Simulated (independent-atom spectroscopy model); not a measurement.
Calculated thin-foil intensities (RBEB ionisation, xraylib yields and rates) for an ideal detector. Only a fixed set of main lines is modelled (Kα, Kβ; from Sc Lℓ, Lη, Lα, Lβ1-4,6,15, Lγ1-3; from Gd Mα and Mβ, which are rough), and Siegbahn partners within 80 eV are merged at their weighted mean. Lines under 0.5 % are left out. Conditions: 200 keV beam, spectrum up to 10 keV.

Problem. Which composition gives this spectrum?

| energy (keV) | relative intensity |
| --- | --- |
| 0.525 | 44.2 |
| 0.677 | 100.0 |
| 0.678 | 3.1 |
| 0.693 | 0.83 |
| 0.776 | 35.7 |
| 0.791 | 10.2 |
| 0.866 | 2.0 |
| 1.709 | 75.3 |
| 1.766 | 23.6 |
| 3.795 | 1.5 |
| 4.285 | 39.8 |
| 4.620 | 17.8 |
| 4.690 | 7.1 |
| 4.935 | 6.1 |
| 5.281 | 2.8 |
| 5.549 | 1.6 |
| 6.925 | 43.0 |
| 7.173 | 1.9 |
| 7.649 | 5.8 |
| 8.140 | 41.5 |
| 9.213 | 3.3 |
| 9.343 | 17.5 |
| 9.488 | 4.2 |
| 9.651 | 7.3 |

In this model the signal per atom, relative to the largest, is 0.293 for the peak at 0.525, 0.332 for the peak at 0.677, 0.570 for the peak at 6.925, 1.00 for the peak at 1.709, 0.528 for the peak at 4.285.

A. Cs₂Ta₃CoOF₄
B. Cs₂TaCo₂O₂F₆
C. CsTaCoO₂F₄
D. Cs₂Ta₂Co₃O₃F₄

Solution. C. Assignments: 0.525 O Kα1,2, 0.677 F Kα1,2, 0.678 Co Lℓ, 0.693 Co Lη, 0.776 Co Lα1,2, 0.791 Co Lβ1, 0.866 Co Lβ3,4, 1.709 Ta Mα1,2, 1.766 Ta Mβ, 3.795 Cs Lℓ, 4.285 Cs Lα1,2, 4.620 Cs Lβ1, 4.690 Cs Lβ3,4, 4.935 Cs Lβ2,15, 5.281 Cs Lγ1, 5.549 Cs Lγ2,3, 6.925 Co Kα1,2, 7.173 Ta Lℓ, 7.649 Co Kβ1,3, 8.140 Ta Lα1,2, 9.213 Ta Lβ4, 9.343 Ta Lβ1, 9.488 Ta Lβ3, 9.651 Ta Lβ2,15. Intensity over signal per atom gives O 44.2/0.293 ≈ 150, F 100.0/0.332 ≈ 300, Co 43.0/0.570 ≈ 75, Ta 75.3/1.00 ≈ 75, Cs 39.8/0.528 ≈ 75, in the ratio 2 : 4 : 1 : 1 : 1.
